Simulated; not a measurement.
Settings compared: NaZrAu

The command:

```bash
dft run input.yaml --threads 1 --pin off --max-ram 2560MiB --backend cpu --events-out ev --progress --plain --runs-dir out
```

input.yaml:

```yaml
crystal:
  lattice:
    - [4.219353, 0.0, 0.0]
    - [-2.109677, 3.654069, 0.0]
    - [0.0, 0.0, 7.837261]
  atoms:
    - { symbol: Zr, position: [0.3333, 0.6667, 0.75] }
    - { symbol: Zr, position: [0.6666, 0.3333, 0.25] }
    - { symbol: Au, position: [0.3333, 0.6667, 0.25] }
    - { symbol: Au, position: [0.6666, 0.3333, 0.75] }
    - { symbol: Na, position: [0.0, 0.0, 0.0] }
    - { symbol: Na, position: [0.0, 0.0, 0.5] }
  symmetry: { tolerance: 0.0003 }
kpoints:
  mp_grid: { grid: [5, 5, 3], shift: [0, 0, 0] }
magnetization:
  spin_polarized: false
scf:
  occupations: { method: gaussian, width: 0.1043 }
hamiltonian:
  pseudopotentials: { kind: paw }
  xc: r2scan
basis:
  ecutwfc: 500
output:
  forces: true
  stress: true
  eigenvalues: true
  write_density: true
  write_potential: true
  elf: true
  volumetric_format: npy
```

Origin of the cell: a known structure type with other elements, at an estimated volume, so it need not be a known compound.

Output of this run (shortened):

```
SCF iter   1: F=—  HF=-37691.239387 eV  Δρ=1.15e-2  dr2=2.41e-1  dr2_τ=1.22e-1
SCF iter   2: F=—  HF=-37691.317381 eV  Δρ=5.70e-3  dr2=5.39e-2  dr2_τ=5.44e-3  defer=15
SCF iter   3: F=—  HF=-37691.321127 eV  Δρ=2.31e-3  dr2=1.15e-2  dr2_τ=5.24e-4  defer=15
SCF iter   4: F=—  HF=-37691.321814 eV  Δρ=4.95e-4  dr2=4.77e-4  dr2_τ=5.34e-5  defer=15
SCF iter   5: F=—  HF=-37691.321907 eV  Δρ=1.83e-4  dr2=4.08e-5  dr2_τ=4.83e-6  defer=15
SCF iter   6: F=—  HF=-37691.321912 eV  Δρ=5.20e-5  dr2=2.86e-6  dr2_τ=2.58e-7  defer=15
SCF iter   7: F=—  HF=-37691.321914 eV  Δρ=1.57e-5  dr2=2.98e-7  dr2_τ=2.68e-8  defer=15
SCF iter   8: F=-37691.321914 eV  HF=-37691.321914 eV  Δρ=3.60e-6  dr2=1.85e-8  dr2_τ=1.66e-9
SCF 1 converged in 8 iterations: F = -37691.321914 eV  dr2 = 1.85e-8
SCF converged after 8 iterations
Free energy (F): -37691.321914 eV
Harris-Foulkes:  -37691.321914 eV  (|F-HF|=4.78e-9)
Internal energy: -37691.303961 eV  (E = F + TS)
E sigma→0 (E₀):  -37691.312937 eV
Entropy (-TS):   -0.017953 eV (-2.992 meV/atom)
Fermi energy:    12.848951 eV
--- Per-component energies (eV) ---
  E_band       = -1341.966057
  E_kinetic    = 2136.890074
  E_local      = -8772.723157  (includes V_loc(G=0)·N_el)
  E_nonlocal   = 534.387136
  E_hartree    = 3427.342115
  E_xc         = -829.607403
  E_vxc        = -1160.160660  (∫ρ·V_xc dr)
  E_paw        = -25935.988812  (= ΣΔE_a)
  E_vpaw       = -1013.442723  (= ΣTr[D̂ρ^β])
  E_aug_tail   = 0.001343  (compensation charges beyond the density's cutoff)
  E_vtau       = 78.405646  (kinetic-family band-sum trace: ∫τ·v_τ [+ j·A + Jᵃ·Aᵃ] dr)
  E_ewald      = -8250.870592
  E_core_change = -0.734665  (= ΣΔE_core)
  E_smearing   = -0.017953  (= −TS)
  Σ components = -37691.321914   (vs F -37691.321914, Δ=0.00e0)
--- Forces (eV/Å), atoms counted from 1 ---
  atom   1  Zr    -0.000000    -0.000000     0.000000
  atom   2  Zr     0.000000     0.000000     0.000000
  atom   3  Au     0.000000     0.000000     0.000000
  atom   4  Au    -0.000000    -0.000000     0.000000
  atom   5  Na    -0.000000     0.000000     0.000000
  atom   6  Na    -0.000000     0.000000     0.000000
  max |Σ_I F_I| component: 1.85e-17 eV/Å
--- Stress (GPa, compression-positive) ---
       34.800327       0.000000       0.000000
        0.000000      34.800327       0.000000
        0.000000       0.000000       0.456639
  P = ⅓ Tr σ = 23.3524 GPa (233.524 kbar)
```

The same input was run again with these changes:

1. `scf.mixing.algorithm` default → msr1; `scf.mixing.beta` default → 0.5; `scf.mixing.ndim` default → 16; `basis.ecutrho_ratio` default → 12
2. `basis.ecutrho_ratio` default → 8
3. `scf.initial_density.chi_scale` default → 0.1; `hamiltonian.hubbard` default → { sites: [{ species: Zr, l: d, u_eff: 3.0 }], double_counting: fll }; `hamiltonian.xc` r2scan → revpbe
4. `basis.ecutwfc` 500 → "40 Ry/bohr"; `scf.max_iter` default → 50

| run | end | SCF iterations | P (GPa) | max force component (eV/Å) | moment (μB) | ΔE(σ→0) (meV/atom) |
| --- | --- | --- | --- | --- | --- | --- |
| base | converged | 8 | 23.35 | 0.000 | – | 0 |
| 1 | converged | 8 | 23.35 | 0.000 | – | 0.02 |
| 2 | converged | 8 | 23.35 | 0.000 | – | 0.02 |
| 3 | converged | 11 | 28.88 | 0.000 | – | – |
| 4 | input refused | 0 | – | – | – | – |

Energies are compared only where functional, datasets, charge and starting cell are the same.

Caveats of the base run: no moments, though an odd count or open d shells may carry them; no spin-orbit coupling, though heavy elements are present; the k mesh is coarse if the cell is a metal.

Run 3: forces of this functional can be a tenth off on datasets made under PBE.

The base run took 6.4 s of wall time on 1 CPU thread(s) of a shared host, from the program's own first density.
